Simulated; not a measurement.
## How far is this Te₅As from the hull?

Method: DFT PBE, scalar-relativistic, plane waves, PAW. Settings: cutoff 420 eV, Γ-centred meshes spaced at most about 0.3 Å⁻¹, and about 0.25 Å⁻¹ or finer for metals (2π included), Gaussian smearing. No spin polarisation.

Energies over the elements count from the elements' standard structures at the same level, with no fitted energy shifts.

These are static total energies at zero pressure. No dispersion correction is applied, so the spacing and binding between layers, chains or molecules are poorly described (Te3As2 C2/m). These runs have no spin–orbit coupling, which can matter for Te. In Te5As P6/mmm an odd number of electrons in the primitive cell allows no gap without spin; a larger cell or a magnetic state could open one. The reference forms of As and Te are held partly by dispersion forces, which this level lacks.

The competitors are the elements and 3 reference phases of this chemical system (from databases or known types: Te3As2, TeAs, TeAs2), relaxed at the same level; other known phases may be missing.

The candidate was reached from: random cell.

```cif
data_structure
_symmetry_space_group_name_H-M 'P6/mmm'
_symmetry_Int_Tables_number 191
_cell_length_a 5.5499
_cell_length_b 5.5499
_cell_length_c 6.2309
_cell_angle_alpha 90.000
_cell_angle_beta 90.000
_cell_angle_gamma 120.000
_cell_volume 166.21
loop_
_atom_site_label
_atom_site_type_symbol
_atom_site_symmetry_multiplicity
_atom_site_Wyckoff_symbol
_atom_site_fract_x
_atom_site_fract_y
_atom_site_fract_z
_atom_site_occupancy
Te1 Te 4 h 0.33333 0.66667 0.26074 1
Te2 Te 1 a 0.00000 0.00000 0.00000 1
As1 As 1 b 0.00000 0.00000 0.50000 1
```

Task: Into what would it decompose?

Result: Its formation energy is 0.417 eV/atom. The lowest competing mixture at this composition is this:

```
 phase    space group   source  share of atoms  ΔE_f (eV/atom)
    Te              -  element          0.5833           0.000
Te3As2  C2/m (No. 12)      COD          0.4167          -0.016
```

The mixture lies at -0.007 eV/atom, and the candidate lies 0.42 eV/atom above it. The candidate matches no cell in the subsets of the Crystallography Open Database and the Materials Project at hand. A phase this far over the hull is unlikely to be made. It holds Te–Te pairs (shortest 2.98 Å).
